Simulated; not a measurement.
A run. Input:

Input:
```yaml
crystal:
  lattice:
    - [0.0, 2.5751362883, 2.5751362883]
    - [2.5751362883, 0.0, 2.5751362883]
    - [2.5751362883, 2.5751362883, 0.0]
  atoms:
    - { symbol: Li, position: [0.0, 0.0, 0.0] }
    - { symbol: Cl, position: [0.5, 0.5, 0.5] }
kpoints:
  mp_grid: { grid: [9, 9, 9] }
basis: { xc_grid: 2 }
hamiltonian:
  xc: pbe
  pseudopotentials: { kind: paw }
scf:
  occupations: { method: gaussian, width: 0.01 }
relax:
  f_tol: 0.01
  max_steps: 60
  cell: { stress_tol: 0.015 }
output: { eigenvalues: true }
```

Output (shortened):

```
Pseudopotential: Li, paw, valence charge 3
Pseudopotential: Cl, paw, valence charge 7
Functional definition: PBE
Crystal: 2 atoms, lattice volume = 34.153 Å³
Basis set: ecut = 420 eV, 645 PW (Γ), exchange–correlation on 50×50×50 points (8 copies of the dense FFT grid, shifted against one another)
Bands: 9, of which v1, the nominal top of the filled ones, is band 5 counted from 1 (4 counted from 0)
Symmetry: 48 space group operations
Space group: Fm-3m (ITA 225), of the structure as read, at distance tolerance 3.2e-5 Å
k-points: 35 of 729
SCF iter   1: F=—  HF=-1287.833977 eV  |F-HF|=—  |Δ(HF+E_count)|=         —  Δρ=2.15e-4  dr2=1.40e-5  ethr=1.77e-3  ⟨swp⟩=7.2  Hψ=2241  notcnv=0
preconditioner: auto → none
SCF iter   2: F=—  HF=-1287.833918 eV  |F-HF|=—  |Δ(HF+E_count)|=   5.91e-5  Δρ=1.84e-4  dr2=1.70e-5  ethr=1.40e-7  ⟨swp⟩=2.8  Hψ=948  notcnv=0
SCF iter   3: F=—  HF=-1287.833901 eV  |F-HF|=—  |Δ(HF+E_count)|=   1.72e-5  Δρ=6.97e-5  dr2=1.02e-6  ethr=1.40e-7  ⟨swp⟩=2.0  Hψ=451  notcnv=0
SCF iter   4: F=—  HF=-1287.833900 eV  |F-HF|=—  |Δ(HF+E_count)|=   1.26e-6  Δρ=3.96e-5  dr2=6.27e-7  ethr=1.02e-8  ⟨swp⟩=2.0  Hψ=430  notcnv=0
iter 5 did not close the SCF: its close was put off for the readings that it lacked (scf_convergence_deferred on its scf_iter line)
SCF iter   5: F=-1287.833899 eV  HF=-1287.833899 eV  |F-HF|=6.85e-10  |Δ(HF+E_count)|=   2.11e-7  Δρ=2.54e-6  dr2=1.86e-9  ethr=6.27e-9  ⟨swp⟩=2.2  Hψ=419  notcnv=0
SCF iter   6: F=-1287.833899 eV  HF=-1287.833899 eV  |F-HF|=3.93e-11  |Δ(HF+E_count)|=  5.83e-10  Δρ=4.05e-7  dr2=5.29e-11  ethr=1.86e-11  ⟨swp⟩=1.2  Hψ=911  notcnv=0
SCF 1 converged in 6 iterations: F = -1287.833899 eV  dr2 = 5.29e-11
relax step   1: F+E_penalty+E_count = -1287.83389933 eV  Δ(F+E_penalty+E_count) = +0.000e0 eV  max|allowed force component| = 0.0 eV/Å  Δτ_max = 0.0000 Å  P = +0.003 GPa  Ω = 34.153 Å³  (6 SCF iters, dr2 threshold 1.00e-7 eV, accepted)
Crystal: 2 atoms, lattice volume = 34.153 Å³
iter 1 solved again at ethr=1.24e-5 eV; its pass at ethr=3.10e-3 eV (dr2=1.24e-3 eV) is discarded
SCF iter   1: F=—  HF=-1287.833943 eV  |F-HF|=—  |Δ(HF+E_count)|=         —  Δρ=3.56e-6  dr2=1.10e-9  ethr=1.24e-5  ⟨swp⟩=2.0  Hψ=2898  notcnv=0
preconditioner: auto → none
SCF iter   2: F=—  HF=-1287.833899 eV  |F-HF|=—  |Δ(HF+E_count)|=   4.32e-5  Δρ=1.74e-6  dr2=3.33e-10  ethr=1.10e-11  ⟨swp⟩=4.0  Hψ=748  notcnv=0
SCF iter   3: F=—  HF=-1287.833899 eV  |F-HF|=—  |Δ(HF+E_count)|=  3.21e-10  Δρ=1.16e-6  dr2=1.23e-10  ethr=3.33e-12  ⟨swp⟩=1.7  Hψ=384  notcnv=0
SCF iter   4: F=—  HF=-1287.833899 eV  |F-HF|=—  |Δ(HF+E_count)|=  2.01e-10  Δρ=6.58e-7  dr2=3.83e-11  ethr=1.23e-12  ⟨swp⟩=1.9  Hψ=409  notcnv=0
SCF iter   5: F=-1287.833899 eV  HF=-1287.833899 eV  |F-HF|=2.96e-12  |Δ(HF+E_count)|=  1.01e-10  Δρ=1.16e-7  dr2=1.23e-12  ethr=1.00e-12  ⟨swp⟩=3.7  Hψ=1267  notcnv=0
SCF 2 converged in 5 iterations: F = -1287.833899 eV  dr2 = 1.23e-12
relax step   2: F+E_penalty+E_count = -1287.83389933 eV  Δ(F+E_penalty+E_count) = -2.160e-11 eV  max|allowed force component| = 0.0 eV/Å  Δτ_max = 0.0000 Å  P = +0.002 GPa  Ω = 34.153 Å³  stress off target by 2.50e-3 GPa  SCF on the basis re-selected at this …
basis re-selected at this cell: Δ(F+E_penalty+E_count) = -2.160e-11 eV, ΔP =  0.000 GPa vs the last step
the relaxation is at rest under the 48 symmetry operations that the run kept from its start: a minimum is not shown …
SCF converged after 5 iterations
Stability not checked: this state was not tested for a lower state beside it, because too few of the mixer's solves of this state at the end of the SCF gave a …
Free energy (F): -1287.833899 eV
Harris-Foulkes:  -1287.833899 eV  (|F-HF|=2.96e-12)
Internal energy: -1287.833899 eV  (E = F + TS)
E sigma→0 (E₀):  -1287.833899 eV
Fermi energy:    4.730911 eV
--- Per-component energies (eV) ---
  E_band       = -104.124276
  E_kinetic    = 183.612725
  E_local      = -327.467646  (includes V_loc(G=0)·N_el)
  E_nonlocal   = -4.753207
  E_hartree    = 95.540416
  E_xc         = -118.617316
  E_vxc        = -136.855481  (∫ρ·V_xc dr)
  E_paw        = -680.420889  (= ΣΔE_a)
  E_vpaw       = -9.741601  (= ΣTr[D̂ρ^β])
  E_aug_tail   = 0.000097  (compensation charges beyond the density's cutoff)
  E_ewald      = -435.728079
  E_smearing   =  0.000000  (= −TS)
  E_closure    = 0.000000  (closes the sum)
  Σ components = -1287.833899   (vs F -1287.833899, Δ=0.00e0)
  [band-id]    e_kinetic+e_local+e_nonlocal+2·e_hartree+e_vxc+e_vpaw+e_augmentation_tail = -104.124282   (vs E_band -104.124276, Δ=-5.14e-6)
--- Forces (eV/Å), atoms counted from 1 ---
  atom   1  Li     0.00000000     0.00000000     0.00000000
  atom   2  Cl     0.00000000     0.00000000     0.00000000
  max |Σ_I F_I| component: 0.0 eV/Å
--- Stress (GPa, compression-positive) ---
        0.002498       0.000000       0.000000
        0.000000       0.002498       0.000000
        0.000000       0.000000       0.002498
  P = ⅓ Tr σ = 0.0025 GPa (0.025 kbar)
--- Band table (eV; the first three rows and the last of 35) ---
  k-point 0: bands = ["-41.9251", "-11.7541", "1.6012", "1.6012", "1.6012", "7.8606", "13.3838", "13.3838", "13.3838"]
  k-point 1: bands = ["-41.9248", "-11.6955", "1.1819", "1.5690", "1.5690", "8.2418", "12.7454", "13.3622", "13.3622"]
  k-point 2: bands = ["-41.9240", "-11.5406", "0.2823", "1.4912", "1.4912", "8.7451", "12.3659", "12.4523", "12.4523"]
  k-point 34: bands = ["-41.9218", "-10.9896", "-0.6202", "-0.2867", "0.6306", "10.8829", "11.3844", "11.6152", "12.7302"]
--- Relaxed structure (1 steps of the walk, 1 accepted, 1 SCFs on fresh bases) ---
  F+E_penalty+E_count = -1287.83389933 eV   max|allowed force component| = 0.0 eV/Å   (the final SCF, on the basis selected at the relaxed cell)
  cell:  # Å, volume = 34.1531 Å³
    - [0.0, 2.5751362883, 2.5751362883]
    - [2.5751362883, 0.0, 2.5751362883]
    - [2.5751362883, 2.5751362883, 0.0]
  atoms:
    - { symbol: Li, position: [0.0, 0.0, 0.0] }
    - { symbol: Cl, position: [0.49999999999999994, 0.49999999999999994, 0.49999999999999994] }
```

Cost: roughly 1.2 core-seconds on shared cores.

Symmetry was held in the PBE relaxation.

Potentials: the later of the program's two PAW sets.

The program is a plane-wave DFT code.
